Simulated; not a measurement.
MgCO3:
Space group R-3c, hexagonal axes (No. 167); a = b = 4.6867 Å, c = 15.2267 Å, α = β = 90.00°, γ = 120.00°

```
atom  site  symmetry       x       y       z
----  ----  --------  ------  ------  ------
Mg      6b       -3.  0.0000  0.0000  0.0000
C       6a        32  0.0000  0.0000  0.2500
O      18e        .2  0.2761  0.2761  0.7500
```
(The calculation used a cell of 10 atoms; values per cell refer to that cell.)

Relaxed with PBE.

Problem. Which orbitals make up the states near the band edges in PBE (plane waves, PAW)?

Solution. Top 1 eV of the valence band: O 2p 98 %. Bottom 1 eV of the conduction band: C 2p 53 %, O 2p 37 %, outside the projected shells 5 %. Projections are on Löwdin-orthogonalised atomic valence shells; empty p or d shells of many metals are not among them.

Problem. Tabulate the density of states.

Solution. States/eV per cell of 10 atoms, in 0.25 eV bins, energy from the valence-band maximum.

| E (eV) | total | O 2p | C 2p | O 2s |
|---|---|---|---|---|
| -7.86 | 5.23 | 3.01 | 0.08 | 1.32 |
| -7.61 | 6.37 | 3.67 | 0.07 | 1.82 |
| -7.36 | 0.16 | 0.09 | 0.00 | 0.05 |
| -7.11 | 0.00 | 0.00 | 0.00 | 0.00 |
| -6.86 | 0.08 | 0.05 | 0.03 | 0.00 |
| -6.61 | 2.53 | 1.64 | 0.63 | 0.19 |
| -6.36 | 8.48 | 5.68 | 1.43 | 0.97 |
| -6.11 | 15.32 | 10.25 | 2.83 | 1.65 |
| -5.86 | 7.69 | 5.23 | 1.22 | 0.94 |
| -5.61 | 4.29 | 2.81 | 0.96 | 0.42 |
| -5.36 | 3.61 | 2.24 | 1.09 | 0.21 |
| -5.11 | 3.40 | 2.05 | 1.16 | 0.15 |
| -4.86 | 1.79 | 1.05 | 0.67 | 0.05 |
| -4.61 | 0.80 | 0.46 | 0.33 | 0.01 |
| -4.36 | 0.01 | 0.01 | 0.01 | 0.00 |
| -4.11 | 0.00 | 0.00 | 0.00 | 0.00 |
| -3.86 | 0.00 | 0.00 | 0.00 | 0.00 |
| -3.61 | 0.00 | 0.00 | 0.00 | 0.00 |
| -3.36 | 0.00 | 0.00 | 0.00 | 0.00 |
| -3.11 | 0.16 | 0.14 | 0.00 | 0.01 |
| -2.86 | 6.54 | 5.86 | 0.08 | 0.19 |
| -2.61 | 4.26 | 3.89 | 0.05 | 0.09 |
| -2.36 | 6.59 | 6.26 | 0.06 | 0.07 |
| -2.11 | 10.61 | 10.26 | 0.06 | 0.06 |
| -1.86 | 8.88 | 8.63 | 0.04 | 0.04 |
| -1.61 | 6.47 | 6.29 | 0.04 | 0.02 |
| -1.36 | 5.44 | 5.29 | 0.03 | 0.02 |
| -1.11 | 8.75 | 8.57 | 0.03 | 0.03 |
| -0.86 | 6.68 | 6.55 | 0.02 | 0.02 |
| -0.61 | 3.61 | 3.52 | 0.02 | 0.01 |
| -0.36 | 4.39 | 4.28 | 0.04 | 0.00 |
| -0.11 | 7.64 | 7.51 | 0.05 | 0.00 |
| 0.14 | 0.00 | 0.00 | 0.00 | 0.00 |
| 0.39 | 0.00 | 0.00 | 0.00 | 0.00 |
| 0.64 | 0.00 | 0.00 | 0.00 | 0.00 |
| 0.89 | 0.00 | 0.00 | 0.00 | 0.00 |
| 1.14 | 0.00 | 0.00 | 0.00 | 0.00 |
| 1.39 | 0.00 | 0.00 | 0.00 | 0.00 |
| 1.64 | 0.00 | 0.00 | 0.00 | 0.00 |
| 1.89 | 0.00 | 0.00 | 0.00 | 0.00 |
| 2.14 | 0.00 | 0.00 | 0.00 | 0.00 |
| 2.39 | 0.00 | 0.00 | 0.00 | 0.00 |
| 2.64 | 0.00 | 0.00 | 0.00 | 0.00 |
| 2.89 | 0.00 | 0.00 | 0.00 | 0.00 |
| 3.14 | 0.00 | 0.00 | 0.00 | 0.00 |
| 3.39 | 0.00 | 0.00 | 0.00 | 0.00 |
| 3.64 | 0.00 | 0.00 | 0.00 | 0.00 |
| 3.89 | 0.00 | 0.00 | 0.00 | 0.00 |
| 4.14 | 0.00 | 0.00 | 0.00 | 0.00 |
| 4.39 | 0.00 | 0.00 | 0.00 | 0.00 |
| 4.64 | 0.00 | 0.00 | 0.00 | 0.00 |
| 4.89 | 0.00 | 0.00 | 0.00 | 0.00 |
| 5.14 | 0.62 | 0.18 | 0.30 | 0.02 |
| 5.39 | 2.19 | 0.76 | 1.13 | 0.03 |
| 5.64 | 6.78 | 2.55 | 3.60 | 0.02 |
| 5.89 | 6.40 | 2.46 | 3.38 | 0.01 |
| 6.14 | 0.08 | 0.01 | 0.01 | 0.02 |
| 6.39 | 0.15 | 0.01 | 0.00 | 0.04 |
| 6.64 | 0.22 | 0.02 | 0.01 | 0.06 |
| 6.89 | 0.31 | 0.03 | 0.01 | 0.08 |
| 7.14 | 0.40 | 0.04 | 0.02 | 0.09 |
| 7.39 | 0.50 | 0.05 | 0.02 | 0.11 |
| 7.64 | 0.61 | 0.06 | 0.02 | 0.12 |
| 7.89 | 0.74 | 0.08 | 0.03 | 0.13 |
| 8.14 | 0.90 | 0.10 | 0.04 | 0.15 |
| 8.39 | 1.09 | 0.11 | 0.04 | 0.16 |
| 8.64 | 1.57 | 0.15 | 0.07 | 0.19 |
| 8.89 | 1.48 | 0.14 | 0.07 | 0.15 |
| 9.14 | 1.00 | 0.10 | 0.05 | 0.11 |
| 9.39 | 1.66 | 0.16 | 0.09 | 0.15 |
| 9.64 | 1.41 | 0.14 | 0.08 | 0.13 |
| 9.89 | 2.91 | 0.30 | 0.19 | 0.27 |

The first step of the workflow began from a Materials Project structure, measured or hypothetical; the Crystallography Open Database files this formula in space group No. 167, but the cells were not matched. Whether it is the stable phase at ambient conditions was not checked. Symmetry was held in the PBE relaxation; whether a distortion lowers the energy is not shown.

Potentials: the later of the program's two PAW sets.
